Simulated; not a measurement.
SrVHO$_{2}$ in space group P4/mmm (No. 123; Sr on 1d, V on 1a, O on 2f, H on 1b), the unnamed program at the r²SCAN level (PAW). The conduction-band minimum lies at Γ, with 1 equivalent valley. Second derivatives d²E/dk² of the lowest band at one valley (eV·Å²), along Cartesian directions:

```json
[
 {"direction": "[100]", "d²E/dk²": "15.27"},
 {"direction": "[010]", "d²E/dk²": "15.27"},
 {"direction": "[001]", "d²E/dk²": "1.149"},
 {"direction": "[110]", "d²E/dk²": "15.27"},
 {"direction": "[101]", "d²E/dk²": "8.209"},
 {"direction": "[011]", "d²E/dk²": "8.209"}
]
```

Question: Find the principal effective masses, the density-of-states mass and the conductivity mass.

Answer: Off-diagonal terms follow from H_xy = H[110] − (H_xx + H_yy)/2, and m*/mₑ = 7.620 eV·Å² over each eigenvalue: 0.50, 0.50, 6.6. One valley's DOS mass (m₁m₂m₃)^(1/3) = 1.2, conductivity mass 3/(Σ 1/mᵢ) = 0.72 mₑ.

Question: What effective density of states Nc follows at 300 K for parabolic valleys?

Answer: Nc = 2.509e19 × 1 × (1.2)^(3/2) ≈ 3.3e19 cm⁻³.

The start of the workflow was typed in or built on a structure type; neither database checked (COD, Materials Project) lists it. Whether it is the stable phase at ambient conditions was not checked. The cell was relaxed with r²SCAN under the symmetry of its start, as lowered by the spin order; its stability against distortions is not shown here. The final state is antiferromagnetic, chosen from 4 collinear starts compared on coarse meshes (ties went to the first, and starts can fall back to one state), not a proven ground state. Other orbital occupations within this spin state were not tried. No Hubbard U is applied. Point labels and valley counts follow the cell and symmetry of the run, lower than the named group. Spin–orbit coupling is left out wherever it is not named.

Potentials: the earlier of the program's two PAW sets. The files were generated under PBE; for other functionals the program regenerates the frozen cores, and for LDA and PBEsol the local potential too.

Edges and masses are those of Kohn–Sham bands, whose gap is no quasiparticle gap.
